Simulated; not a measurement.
## Formation energy of TiAl3-type RaMg3

Computed with an electronic-structure code (plane waves, PAW, 600 eV cutoff): PBE, scalar-relativistic, no spin polarisation, Γ-centred 8×8×8 mesh, 0.05 eV Gaussian smearing; PAW files: the program's generated set soft_2.

This is a trial structure made by placing the elements on a prototype's sites, so it needn't be the stable form.

Symmetry: I4/mmm, No. 139, tetragonal system. Conventional cell: a = 5.683 Å, b = 5.683 Å, c = 8.071 Å, α = 90.00°, β = 90.00°, γ = 90.00°. Ra (site symmetry 4/mmm) has 8 Mg at 3.49 Å as nearest neighbours. Mg (site symmetry 4/mmm) has 8 Mg at 3.49 Å as nearest neighbours. Mg (site symmetry -4m2) has 4 Ra at 3.49 Å and 4 Mg at 3.49 Å as nearest neighbours. (Neighbours are counted to 15 % beyond the shortest distance.)

The elements were computed in their standard states with the same datasets, cutoff and functional (metals past bismuth relaxed, though not below 94.5 % of their measured volumes, the rest of the way estimated from pressure and bulk modulus). Total energies depend on the potentials used, so only differences within one code and one set of settings carry meaning.

Energy of the relaxed cell (4 atoms, smearing extrapolated to zero): -21129.216 eV. Elements, in eV/atom: Ra -15358.192, Mg -1923.801.

Question: What is the formation energy?

Answer: [-21129.216 − (1 × -15358.192 + 3 × -1923.801)] / 4 = 0.09 eV/atom, or 9 kJ per mole of atoms.

The value is for 0 K, without zero-point energy. A positive value means that this structure is unstable even against the elements at this level.

Spin–orbit coupling, which matters for such heavy elements, is left out.

Wall times with 4 atoms in the input, where recorded: PBE fixed-volume relaxation (7 runs), 60 to 75 s each; PBE single point, 2.5 min. They ran on 2 threads (processor not recorded). This isn't a like-for-like benchmark. The program was a development build.
